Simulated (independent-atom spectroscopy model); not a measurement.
## Data sheet for Dy₆Ni₂Sn from an independent-atom model

Density 8.801 g/cm³ (from a DFT-relaxed cell); formula mass 1210 g/mol; mass fractions Dy 80.5 %, Ni 9.7 %, Sn 9.8 %.

**Photoelectron survey.** Simulated without chemical shifts from Dirac-Slater cross sections, dipole angular factors and TPP-2M paths; analyser transmission is flat. The TPP-2M gap parameter is set to 0, which shortens the paths if the solid is an insulator. At this photon energy non-dipole terms are ignored and TPP-2M is extrapolated. Listed are full shells bound by more than 14 eV, with kinetic energy above 150 eV and area above 1 % of the strongest (a doublet is listed only if both partners pass the cuts on binding and kinetic energy, and then whole if its stronger partner passes 1 %); Auger lines and the 2s levels of N, O and F are left out, and shallow levels are bands in real solids.

Conditions: photon energy 9251.7 eV, 54.7° between source and analyser.

Peaks as binding energy (eV) (assignment, relative intensity): 26.3 (Dy 5p, 3.1), 49.9 (Dy 5s, 1.6), 83.6 (Sn 4p, 1.1), 153.6 (Dy 4d, 10.8), 293.2 (Dy 4p3/2, 14.7), 333.5 (Dy 4p1/2, 8.8), 414.2 (Dy 4s, 9.3), 714.6 (Sn 3p3/2, 3.5), 756.5 (Sn 3p1/2, 2.0), 852.7 (Ni 2p3/2, 2.6), 870.0 (Ni 2p1/2, 1.4), 884.7 (Sn 3s, 2.9), 1008.6 (Ni 2s, 5.7), 1292.0 (Dy 3d5/2, 28.7), 1333.0 (Dy 3d3/2, 21.5), 1676.0 (Dy 3p3/2, 59.4), 1842.0 (Dy 3p1/2, 34.4), 2047.0 (Dy 3s, 32.0), 3929.0 (Sn 2p3/2, 15.0), 4156.0 (Sn 2p1/2, 8.5), 4465.0 (Sn 2s, 9.0), 7790.0 (Dy 2p3/2, 100.0), 8333.0 (Ni 1s, 13.7), 8581.0 (Dy 2p1/2, 33.4), 9046.0 (Dy 2s, 9.3).

**Photon attenuation.** Calculated by the mixture rule from the Elam, Ravel and Sieber tables (narrow beam).

```csv
hν (keV),μ/ρ (cm²/g),half-value layer (mm),photo (%),coherent (%),incoherent (%)
5,421.6,0.00187,98.6,1.4,0.0
17.48,62.19,0.0127,96.9,3.0,0.1
20,43.58,0.0181,96.2,3.6,0.2
26.3,20.98,0.0375,94.3,5.2,0.4
59.54,11.15,0.0707,96.2,2.9,1.0
60.8,10.55,0.0746,96.0,2.9,1.0
61.8,10.12,0.0778,95.9,3.0,1.1
100,2.912,0.270,91.7,4.6,3.7
356,0.1762,4.47,46.7,7.5,45.7
661.7,0.08520,9.24,21.0,4.7,74.3
```

**X-ray fluorescence.** Simulated primary fluorescence of a thick homogeneous sample (Sherman equation, xraylib cascade cross sections); no secondary enhancement or detector response. Only a fixed set of main lines is modelled (Kα, Kβ; from Sc Lℓ, Lη, Lα, Lβ1-4,6,15, Lγ1-3; from Gd Mα and Mβ, which are rough), and Siegbahn partners within 80 eV are merged at their weighted mean. Lines under 1 keV or 0.3 % are left out.

Conditions: 12 keV photons, incidence 30°, take-off 60° from the surface.

| energy (keV) | assignment | relative intensity | depth (μm) |
| --- | --- | --- | --- |
| 1.291 | Dy Mα1,2 | 1.2 | 0.38 |
| 3.443 | Sn Lα1,2 | 1.0 | 0.83 |
| 3.663 | Sn Lβ1 | 0.55 | 0.93 |
| 3.734 | Sn Lβ3,4 | 0.35 | 0.96 |
| 5.743 | Dy Lℓ | 3.7 | 1.7 |
| 6.491 | Dy Lα1,2 | 100.0 | 1.9 |
| 6.534 | Dy Lη | 1.6 | 2.0 |
| 7.204 | Dy Lβ4 | 10.2 | 2.2 |
| 7.248 | Dy Lβ1 | 66.4 | 2.2 |
| 7.370 | Dy Lβ3 | 14.5 | 2.2 |
| 7.374 | Dy Lβ6 | 1.1 | 2.2 |
| 7.472 | Ni Kα1,2 | 49.5 | 2.2 |
| 7.636 | Dy Lβ2,15 | 19.8 | 2.3 |
| 8.265 | Ni Kβ1,3 | 5.3 | 1.8 |
| 8.426 | Dy Lγ1 | 9.2 | 1.7 |
| 8.737 | Dy Lγ2,3 | 4.4 | 1.6 |

The depth is the 1/e sampling depth of each line in this geometry.
